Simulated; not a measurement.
MgO (rock salt, Fm-3m) at seven volumes, r²SCAN in a plane-wave PAW code, scaled uniformly. One row is withheld.

```json
[
 {"V (Å³/atom)": "8.473", "P (GPa)": "19.03", "gap on the k-mesh (eV)": "6.70"},
 {"V (Å³/atom)": "8.752", "P (GPa)": "?", "gap on the k-mesh (eV)": "?"},
 {"V (Å³/atom)": "9.031", "P (GPa)": "5.41", "gap on the k-mesh (eV)": "5.99"},
 {"V (Å³/atom)": "9.311", "P (GPa)": "0.01", "gap on the k-mesh (eV)": "5.68"},
 {"V (Å³/atom)": "9.590", "P (GPa)": "-4.62", "gap on the k-mesh (eV)": "5.38"},
 {"V (Å³/atom)": "9.869", "P (GPa)": "-8.60", "gap on the k-mesh (eV)": "5.10"},
 {"V (Å³/atom)": "10.149", "P (GPa)": "-12.03", "gap on the k-mesh (eV)": "4.85"}
]
```

Task: Fit the shown pressures and predict the withheld one.

Result: P = (3/2)B₀(x^(7/2) − x^(5/2))[1 + (3/4)(B′ − 4)(x − 1)] with x = (V₀/V)^(2/3). Least squares on the six rows gives V₀ = 9.311 Å³/atom, B₀ = 166 GPa, B′ = 4.07. At V = 8.752, x = 1.0421 and P = 11.66 GPa. The run itself gave 11.69 GPa.

Task: Do the same for the gap.

Result: A parabola in y = ln(V/V₀) gives E_g = 5.67 + (-10.2)y + (7)y² eV; at y = -0.0619 that is 6.33 eV. The run gave 6.33 eV.

Symmetry was held in the r²SCAN relaxation; phonons on a q-mesh show no instability.

Potentials: the earlier of the program's two PAW sets. The files were generated under PBE; for other functionals the program regenerates the frozen cores, and for LDA and PBEsol the local potential too.
